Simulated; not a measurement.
## Computed properties of SiO$_{2}$

SiO₂:
```yaml
crystal:
  lattice:
    - [5.02842, 0.00000, 0.00000]
    - [0.00000, 5.02842, 0.00000]
    - [0.00000, 0.00000, 7.01050]
  atoms:
    - { symbol: Si, position: [0.20197, 0.20197, 0.00000] }
    - { symbol: Si, position: [0.29803, 0.70197, 0.75000] }
    - { symbol: Si, position: [0.79803, 0.79803, 0.50000] }
    - { symbol: Si, position: [0.70197, 0.29803, 0.25000] }
    - { symbol: O, position: [0.60185, 0.73960, 0.67830] }
    - { symbol: O, position: [0.76040, 0.10185, 0.42830] }
    - { symbol: O, position: [0.39815, 0.26040, 0.17830] }
    - { symbol: O, position: [0.23960, 0.89815, 0.92830] }
    - { symbol: O, position: [0.10185, 0.76040, 0.57170] }
    - { symbol: O, position: [0.26040, 0.39815, 0.82170] }
    - { symbol: O, position: [0.89815, 0.23960, 0.07170] }
    - { symbol: O, position: [0.73960, 0.60185, 0.32170] }
```

Space group P4_32_12 (No. 96); conventional cell a = 5.028 Å, b = 5.028 Å, c = 7.011 Å, α = 90.00°, β = 90.00°, γ = 90.00°.

Method: the unnamed program at the PBEsol level (PAW). Geometry: relaxed at this level of theory. Other levels are named where they apply.

**Cell and energy**

Volume per atom: 14.77 Å³
Density: 2.25 g/cm³
Formation energy from the elements (no fitted shifts): -2.81 eV/atom

**Electronic structure**

Band gap: 5.57 eV (direct)
Valence-band maximum: at Γ
Conduction-band minimum: at Γ
Electron effective mass: 0.54 mₑ (isotropic)
Hole effective mass: 1.6, 1.9, 1.9 mₑ (principal values)
HSE06 gap on the PBEsol cell: 7.40 eV

**Mechanics**

- Bulk modulus (Birch–Murnaghan fit): 13.2 GPa
- Pressure derivative B′: 3.3
- Elastic constants (relaxed ions, GPa): C11 = 52.2, C12 = 3.1, C13 = -8.1, C33 = 43.8, C44 = 70.3, C66 = 26.0
- Mechanical stability: stable (all eigenvalues of C positive)
- Hill bulk and shear moduli: 13.3 and 39.5 GPa
- Young's modulus: 59.6 GPa
- Poisson's ratio: -0.25
- Debye temperature from the elastic constants: 543 K

**Dielectric response**

* **Electronic dielectric constant ε∞ (DFPT)**: 2.28 (xx = yy), 2.27 (zz)
* **Born charges (a third of the trace)**: Si +3.34, O -1.67 e

The first step of the workflow began from a Materials Project structure, measured or hypothetical; the Crystallography Open Database files this formula in space group No. 96, but the cells were not matched. It is not the phase usual at ambient conditions (space group No. 92, 152, 154). Symmetry was held in the PBEsol relaxation; its stability against distortions is not shown here. The references are the lowest solids computed at this level, not always the standard phases (solids in place of the gases).

Potentials: the earlier of the program's two PAW sets. The files were generated under PBE; for other functionals the program regenerates the frozen cores, and for LDA and PBEsol the local potential too.
